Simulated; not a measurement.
A starting guess for Ta₂N:

```
CELL_PARAMETERS angstrom
      4.15736     0.00000     0.00000
      0.00000     4.15736     0.00000
      0.00000     0.00000     6.34349
ATOMIC_POSITIONS crystal
  Ta 0.00000 0.00000 0.00000
  Ta 0.50000 0.50000 0.00000
  Ta 0.50000 0.00000 0.27000
  Ta 0.00000 0.50000 0.73000
  N  0.50000 0.00000 0.70000
  N  0.00000 0.50000 0.30000
```

What pressure and largest force component does plane-wave PAW PBE find here?

-9.9 GPa and 5.31 eV/Å.

Cell and atoms are relaxed under the start's symmetry. What changes?

The volume shrinks by 24.0 % and the energy changes by -1068 meV/atom; space group P4/nmm. Structure at the end of this first relaxation, on a coarse k-mesh:
```
CELL_PARAMETERS angstrom
      3.66185     0.00000     0.00000
      0.00000     3.66185     0.00000
      0.00000     0.00000     6.21680
ATOMIC_POSITIONS crystal
  Ta 0.00000 0.00000 0.00000
  Ta 0.50000 0.50000 0.00000
  Ta 0.50000 0.00000 0.38595
  Ta 0.00000 0.50000 0.61405
  N  0.50000 0.00000 0.73496
  N  0.00000 0.50000 0.26504
```

The cell is a constructed one: a structure type filled with these elements; neither database checked (COD, Materials Project) lists it. Whether it is the stable phase at ambient conditions was not checked. Symmetry was held in the PBE relaxation; whether a distortion lowers the energy is not shown. No spin polarisation was allowed. Scalar-relativistic: spin–orbit coupling is off unless named, which matters more the heavier the elements.

Potentials: the later of the program's two PAW sets.
